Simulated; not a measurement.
A relaxed cell of Hf3Si2 is given with its symmetry left out. It was relaxed at this level from a Materials Project cell.

Computed with an electronic-structure code, DFT PBE, scalar-relativistic, plane waves, PAW. Cutoff 420 eV, Γ-centred mesh, Gaussian smearing, no spin polarisation.

```
Hf Si
1.0
     7.03362    0.00000    0.00000
     0.00000    7.03362    0.00000
     0.00000    0.00000    3.66504
Hf Si
6 4
Direct
  0.67342 0.82658 0.50000
  0.82658 0.32658 0.50000
  0.32658 0.17342 0.50000
  0.17342 0.67342 0.50000
  0.50000 0.50000 0.00000
  0.00000 0.00000 0.00000
  0.62395 0.12395 0.00000
  0.87605 0.62395 0.00000
  0.12395 0.37605 0.00000
  0.37605 0.87605 0.00000
```

The zero of energy is the elements' standard structures at the same level; no fitted shifts are applied.

Problem. Find its symmetry and describe it.

Solution. P4/mbm (No. 127). Conventional cell: a = 7.034 Å, c = 3.665 Å. 

Problem. What is its formation energy per atom?

Solution. −0.80 eV/atom. It lies below the elements, which doesn't yet make it stable against other compounds or structures.

Problem. Is it a metal?

Solution. Yes, bands cross the Fermi level on the 6×6×10 mesh.

The last run used a 6×6×10 mesh (in the run's order of axes) for its 10-atom cell and Gaussian smearing of 0.10 eV. Spin–orbit coupling, which can matter for Hf, is left out. A structure relaxed within its symmetry needn't be a true minimum.

Wall time of the runs with 10 atoms in the input, where recorded: PBE single point, 18 s; PBE cell relaxation, 5.3 min. They ran on one thread of Intel Xeon Platinum 8488C (Sapphire Rapids). Launch command: `dft run input.yaml --threads 1 --pin off --max-ram 2560MiB --backend cpu --events-out ev --progress --plain --runs-dir out`. The times give a sense of scale, and aren't a controlled comparison. The hosts were shared, and the program was a development build.
